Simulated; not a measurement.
AlN, first-principles data

AlN:
Space group Fm-3m (No. 225); a = b = c = 4.035 Å, α = β = γ = 90.00°

| atom | site | symmetry | x | y | z |
|---|---|---|---|---|---|
| Al | 4b | m-3m | 0.5000 | 0.5000 | 0.5000 |
| N | 4a | m-3m | 0.0000 | 0.0000 | 0.0000 |
(The calculation used a cell of 2 atoms; values per cell refer to that cell.)

Space group Fm-3m (No. 225), rock salt; conventional cell a = b = c = 4.035 Å, α = β = γ = 90.00°.

Method: plane-wave PAW PBE+D3(BJ). Geometry: relaxed at this level of theory. Other levels are named where they apply.

Cell and energy:

```json
{
  "volume_per_atom": "8.21 Å³",
  "density": "4.14 g/cm³",
  "Formation energy from the elements (no fitted shifts)": "-1.34 eV/atom"
}
```

Electronic structure:

```json
{
  "band_gap": "4.69 eV (indirect)",
  "valence_band_maximum": "at Γ",
  "conduction_band_minimum": "at X (3 equivalent valleys)",
  "smallest_direct_gap_on_the_standard_path": "5.75 eV",
  "electron_effective_mass": "0.34, 0.34, 0.58 mₑ (principal values)",
  "Hole effective mass, band 1 of 3 at the edge": "0.92 along [100], 6.0 along [110], 2.1 along [111] (mₑ)",
  "Hole effective mass, band 2 of 3 at the edge": "0.92 along [100], 0.92 along [110], 2.1 along [111] (mₑ)",
  "Hole effective mass, band 3 of 3 at the edge": "0.33 along [100], 0.26 along [110], 0.24 along [111] (mₑ)"
}
```

Mechanics:

```json
{
  "Bulk modulus (Birch–Murnaghan fit)": "265 GPa",
  "Pressure derivative B′": "4.0"
}
```

This is a known high-pressure phase of the composition, computed here at zero pressure and temperature. Symmetry was held in the PBE+D3(BJ) relaxation; whether a distortion lowers the energy is not shown. The volume moved by -38 % from the start of the relaxation. The references are the lowest solids computed at this level, not always the standard phases (solids in place of the gases).

Potentials: the later of the program's two PAW sets.
